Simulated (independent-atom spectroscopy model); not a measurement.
Calculated thin-foil intensities (RBEB ionisation, xraylib yields and rates) for an ideal detector. Only a fixed set of main lines is modelled (Kα, Kβ; from Sc Lℓ, Lη, Lα, Lβ1-4,6,15, Lγ1-3; from Gd Mα and Mβ, which are rough), and Siegbahn partners within 80 eV are merged at their weighted mean. Lines under 0.5 % are left out. Conditions: 300 keV beam, spectrum up to 20 keV.

Task: Which composition gives this spectrum?

```csv
energy (keV),relative intensity
0.525,51.6
0.615,2.0
0.628,0.53
0.705,18.8
0.718,5.4
0.792,1.1
1.120,4.7
1.155,1.8
1.282,100.0
1.317,42.3
1.384,5.9
2.253,3.1
2.382,0.93
2.558,83.4
2.683,30.2
2.755,6.9
2.763,0.56
2.836,4.6
2.965,1.7
3.181,1.2
4.121,3.8
4.529,1.2
4.649,98.0
5.042,43.6
5.062,6.7
5.143,10.3
5.212,0.87
5.384,16.0
5.792,7.3
6.069,4.0
6.400,26.9
7.058,3.6
10.532,87.8
11.724,12.8
19.150,12.5
19.279,23.8
```

In this model the signal per atom, relative to the largest, is 0.464 for the peak at 0.525, 0.968 for the peak at 6.400, 0.899 for the peak at 1.282, 1.00 for the peak at 2.558, 0.881 for the peak at 4.649.

A. La₂FeAs₄Ru₅O₆
B. La₂FeAs₅Ru₃O₅
C. La₄FeAs₄Ru₃O₄
D. La₂FeAs₈Ru₃O₄

Result: C. Assignments: 0.525 O Kα1,2, 0.615 Fe Lℓ, 0.628 Fe Lη, 0.705 Fe Lα1,2, 0.718 Fe Lβ1, 0.792 Fe Lβ3,4, 1.120 As Lℓ, 1.155 As Lη, 1.282 As Lα1,2, 1.317 As Lβ1, 1.384 As Lβ3,4, 2.253 Ru Lℓ, 2.382 Ru Lη, 2.558 Ru Lα1,2, 2.683 Ru Lβ1, 2.755 Ru Lβ3,4, 2.763 Ru Lβ6, 2.836 Ru Lβ2,15, 2.965 Ru Lγ1, 3.181 Ru Lγ2,3, 4.121 La Lℓ, 4.529 La Lη, 4.649 La Lα1,2, 5.042 La Lβ1, 5.062 La Lβ4, 5.143 La Lβ3, 5.212 La Lβ6, 5.384 La Lβ2,15, 5.792 La Lγ1, 6.069 La Lγ2,3, 6.400 Fe Kα1,2, 7.058 Fe Kβ1,3, 10.532 As Kα1,2, 11.724 As Kβ1,3, 19.150 Ru Kα2, 19.279 Ru Kα1. Intensity over signal per atom gives O 51.6/0.464 ≈ 110, Fe 26.9/0.968 ≈ 28, As 100.0/0.899 ≈ 110, Ru 83.4/1.00 ≈ 83, La 98.0/0.881 ≈ 110, in the ratio 4 : 1 : 4 : 3 : 4.
